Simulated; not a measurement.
Input:

Input:
```yaml
crystal:
  lattice:
    - [-3.753448422, 5.8339483661, 3.3889813017]
    - [3.753448422, -5.8339483661, 3.3889813017]
    - [3.753448422, 5.8339483661, -3.3889813017]
  atoms:
    - { symbol: Zr, position: [0.5093795081, 0.4810550471, 0.528324461] }
    - { symbol: Zr, position: [0.952730586, 0.9810550471, 0.471675539] }
    - { symbol: Zr, position: [0.5056981874, 0.9519117023, 0.0537864851] }
    - { symbol: Zr, position: [0.8981252172, 0.4519117023, 0.9462135149] }
    - { symbol: Zr, position: [0.0864236722, 0.334858507, 0.2515651652] }
    - { symbol: Zr, position: [0.0832933418, 0.834858507, 0.7484348348] }
    - { symbol: Ge, position: [0.8373467666, 0.4990874847, 0.3269326674] }
    - { symbol: Ge, position: [0.1721548174, 0.5104140993, 0.6730673326] }
    - { symbol: Ge, position: [0.8373467666, 0.0104140993, 0.8382592819] }
    - { symbol: Ge, position: [0.1721548174, 0.9990874847, 0.1617407181] }
    - { symbol: Ge, position: [0.4681438037, 0.2456096445, 0.7225341592] }
    - { symbol: Ge, position: [0.5230754853, 0.7456096445, 0.2774658408] }
    - { symbol: Ru, position: [0.5029538342, 0.9097887117, 0.6528872371] }
    - { symbol: Ru, position: [0.2569014746, 0.8500665971, 0.3471127629] }
    - { symbol: Ru, position: [0.5029538342, 0.3500665971, 0.0931651225] }
    - { symbol: Ru, position: [0.2569014746, 0.4097887117, 0.9068348775] }
    - { symbol: Ru, position: [0.7471982063, 0.7471982063, 0.0] }
    - { symbol: Ru, position: [0.7471982063, 0.2471982063, 0.5] }
kpoints:
  mp_grid: { grid: [8, 8, 8] }
hamiltonian:
  xc: r2scan
  pseudopotentials: { kind: paw }
scf:
  occupations: { method: gaussian, width: 0.05 }
relax:
  f_tol: 0.01
  max_steps: 60
  cell: { stress_tol: 0.015 }
output: { eigenvalues: true }
```

Output (shortened):

```
Pseudopotential: Zr, paw, valence charge 12
Pseudopotential: Ge, paw, valence charge 14
Pseudopotential: Ru, paw, valence charge 16
Functional definition: r2SCAN
Crystal: 18 atoms, lattice volume = 296.840 Å³
Basis set: ecut = 500 eV, 7541 PW (Γ), exchange–correlation on 240×240×240 points (64 copies of the dense FFT grid, shifted against one another)
Bands: 152, of which v1, the nominal top of the filled ones, is band 126 counted from 1 (125 counted from 0)
Symmetry: 4 space group operations
Space group: Ima2 (ITA 46), of the structure as read, at distance tolerance 6.7e-5 Å
k-points: 95 of 512 (time reversal used)
SCF 1 converged in 10 iterations: F = -86347.275040 eV  dr2 = 7.47e-8
relax step   1: F+E_penalty+E_count = -86347.27503984 eV  Δ(F+E_penalty+E_count) = +0.000e0 eV  max|allowed force component| = 1.092e-2 eV/Å  Δτ_max = 0.0000 Å  P = -0.012 GPa  Ω = 296.840 Å³  (10 SCF iters, dr2 threshold 1.00e-7 eV, accepted)
Crystal: 18 atoms, lattice volume = 296.805 Å³
SCF 2 converged in 8 iterations: F = -86347.274993 eV  dr2 = 3.89e-9
relax step   2: F+E_penalty+E_count = -86347.27499322 eV  Δ(F+E_penalty+E_count) = +4.662e-5 eV  max|allowed force component| = 2.393e-2 eV/Å  Δτ_max = 0.0029 Å  P = +0.010 GPa  Ω = 296.805 Å³  energy of the carried Pulay correction = +2.179e-5 eV  (8 SCF …
Crystal: 18 atoms, lattice volume = 296.826 Å³
SCF 3 converged in 11 iterations: F = -86347.275098 eV  dr2 = 2.32e-12
relax step   3: F+E_penalty+E_count = -86347.27509788 eV  Δ(F+E_penalty+E_count) = -5.804e-5 eV  max|allowed force component| = 1.105e-3 eV/Å  Δτ_max = 0.0013 Å  P = -0.002 GPa  Ω = 296.826 Å³  energy of the carried Pulay correction = +8.748e-6 eV  (11 SCF iters, accepted)
Crystal: 18 atoms, lattice volume = 296.826 Å³
SCF 4 converged in 6 iterations: F = -86347.275091 eV  dr2 = 9.87e-12
relax step   4: F+E_penalty+E_count = -86347.27509127 eV  Δ(F+E_penalty+E_count) = +6.604e-6 eV  max|allowed force component| = 1.106e-3 eV/Å  Δτ_max = 0.0000 Å  P = -0.002 GPa  Ω = 296.826 Å³  stress off target by 4.90e-3 GPa  SCF on the basis re-selected at …
SCF converged after 6 iterations
Stability not checked: this state was not tested for a lower state beside it, because too few of the mixer's solves of this state at the end of the SCF gave a …
Free energy (F): -86347.275091 eV
Harris-Foulkes:  -86347.275091 eV  (|F-HF|=1.46e-11)
Internal energy: -86347.268728 eV  (E = F + TS)
E sigma→0 (E₀):  -86347.271910 eV
Entropy (-TS):   -0.006363 eV (-0.354 meV/atom)
Fermi energy:    17.273727 eV
--- Per-component energies (eV) ---
  E_band       = -1561.376560
  E_kinetic    = 5770.391129
  E_local      = -25059.306179  (includes V_loc(G=0)·N_el)
  E_nonlocal   = 5059.488634
  E_hartree    = 9786.740481
  E_xc         = -2468.867989
  E_vxc        = -3296.854812  (∫ρ·V_xc dr)
  E_paw        = -50910.101911  (= ΣΔE_a)
  E_vpaw       = -3820.260363  (= ΣTr[D̂ρ^β])
  E_aug_tail   = 0.000669  (compensation charges beyond the density's cutoff)
  E_vtau       = 211.683257  (kinetic-family band-sum trace: ∫τ·v_τ [+ j·A + Jᵃ·Aᵃ] dr)
  E_ewald      = -28516.244784
  E_core_change = -9.368778  (= ΣΔE_core)
  E_smearing   = -0.006363  (= −TS)
  E_closure    =  0.000000  (closes the sum)
  Σ components = -86347.275091   (vs F -86347.275091, Δ=0.00e0)
--- Forces (eV/Å), atoms counted from 1 ---
  atom   1  Zr     0.00000000    -0.00005231    -0.00072178
  atom   2  Zr     0.00000000     0.00005231    -0.00072178
  atom   3  Zr     0.00000000    -0.00033897    -0.00047712
  atom   4  Zr     0.00000000     0.00033897    -0.00047712
  atom   5  Zr     0.00000000     0.00038645     0.00028869
  atom   6  Zr     0.00000000    -0.00038645     0.00028869
  atom   7  Ge    -0.00041852    -0.00004117     0.00013889
  atom   8  Ge     0.00041852     0.00004117     0.00013889
  atom   9  Ge     0.00041852    -0.00004117     0.00013889
  atom  10  Ge    -0.00041852     0.00004117     0.00013889
  atom  11  Ge     0.00000000     0.00085163    -0.00009121
  atom  12  Ge     0.00000000    -0.00085163    -0.00009121
  atom  13  Ru     0.00110592    -0.00033372     0.00071868
  atom  14  Ru    -0.00110592     0.00033372     0.00071868
  atom  15  Ru    -0.00110592    -0.00033372     0.00071868
  atom  16  Ru     0.00110592     0.00033372     0.00071868
  atom  17  Ru     0.00000000     0.00000000    -0.00071398
  atom  18  Ru     0.00000000     0.00000000    -0.00071398
  max |Σ_I F_I| component: 5.51e-7 eV/Å
--- Stress (GPa, compression-positive) ---
        0.000149       0.000000       0.000000
        0.000000      -0.004898       0.000000
        0.000000       0.000000      -0.002400
  P = ⅓ Tr σ = -0.0024 GPa (-0.024 kbar)
--- Band table (eV; the first three rows and the last of 95) ---
  k-point 0: bands = ["-57.2138", "-57.2116", "-57.1980", "-57.1959", "-57.1820", "-57.1813", "-33.5133", "-33.4915", "-33.3589", "-33.3517", "-33.2342", "-33.2227", "-26.6492", "-26.6439", "-26.5133", "-26.5127", "-26.5113", "-26.5102", "-26.4415", …
  k-point 1: bands = ["-57.2137", "-57.2117", "-57.1979", "-57.1960", "-57.1820", "-57.1813", "-33.5133", "-33.4915", "-33.3587", "-33.3520", "-33.2342", "-33.2227", "-26.6490", "-26.6441", "-26.5135", "-26.5129", "-26.5113", "-26.5103", "-26.4408", …
  k-point 2: bands = ["-57.2135", "-57.2120", "-57.1977", "-57.1962", "-57.1819", "-57.1814", "-33.5133", "-33.4914", "-33.3579", "-33.3528", "-33.2343", "-33.2226", "-26.6483", "-26.6446", "-26.5141", "-26.5132", "-26.5114", "-26.5105", "-26.4389", …
  k-point 94: bands = ["-57.2137", "-57.2117", "-57.1981", "-57.1959", "-57.1820", "-57.1812", "-33.5134", "-33.4914", "-33.3593", "-33.3515", "-33.2347", "-33.2221", "-26.6477", "-26.6444", "-26.5165", "-26.5144", "-26.5122", "-26.5112", "-26.4405", …
--- Relaxed structure (3 steps of the walk, 2 accepted, 1 SCFs on fresh bases) ---
  F+E_penalty+E_count = -86347.27509127 eV   max|allowed force component| = 1.106e-3 eV/Å   (the final SCF, on the basis selected at the relaxed cell)
  cell:  # Å, volume = 296.8257 Å³
    - [-3.753012836449675, 5.8341213646553705, 3.389112935909944]
    - [3.753012836449675, -5.8341213646553705, 3.389112935909944]
    - [3.753012836449675, 5.8341213646553705, -3.389112935909944]
  atoms:
    - { symbol: Zr, position: [0.5093288270217731, 0.4810444760884022, 0.528284350933371] }
    - { symbol: Zr, position: [0.952760125155031, 0.9810444760884021, 0.471715649066629] }
    - { symbol: Zr, position: [0.5058035785635187, 0.951994106034616, 0.053809472528902724] }
    - { symbol: Zr, position: [0.8981846335057132, 0.4519941060346161, 0.9461905274710973] }
    - { symbol: Zr, position: [0.08655988823524378, 0.334924720655931, 0.25163516757931287] }
    - { symbol: Zr, position: [0.08328955307661819, 0.834924720655931, 0.7483648324206872] }
    - { symbol: Ge, position: [0.837333115668793, 0.4990363705417829, 0.3268972634610296] }
    - { symbol: Ge, position: [0.1721391070807533, 0.5104358522077636, 0.6731027365389706] }
    - { symbol: Ge, position: [0.8373331156687931, 0.010435852207763593, 0.8382967451270102] }
    - { symbol: Ge, position: [0.1721391070807532, 0.999036370541783, 0.16170325487298987] }
    - { symbol: Ge, position: [0.46818414023846194, 0.2455452270009133, 0.7226389132375486] }
    - { symbol: Ge, position: [0.5229063137633646, 0.7455452270009133, 0.27736108676245136] }
    - { symbol: Ru, position: [0.5029479175864326, 0.9096644431358949, 0.6527723532552552] }
    - { symbol: Ru, position: [0.2568920898806396, 0.8501755643311775, 0.3472276467447447] }
    - { symbol: Ru, position: [0.5029479175864326, 0.35017556433117736, 0.09328347445053776] }
    - { symbol: Ru, position: [0.2568920898806395, 0.40966444313589495, 0.9067165255494622] }
    - { symbol: Ru, position: [0.7471692399785187, 0.7471692399785187, 0.0] }
    - { symbol: Ru, position: [0.7471692399785186, 0.24716923997851864, 0.49999999999999994] }
```

Cost: around 40 core-minutes (rough) on shared cores.

The first step of the workflow began from a Materials Project structure, measured or hypothetical; the Crystallography Open Database copy checked does not list it. Whether it is the stable phase at ambient conditions was not checked. The cell was relaxed with r²SCAN under the symmetry of its start; whether a distortion lowers the energy is not shown. The run is not spin-polarised. Spin–orbit coupling is left out wherever it is not named.

Potentials: the later of the program's two PAW sets.

The program is a plane-wave DFT code.
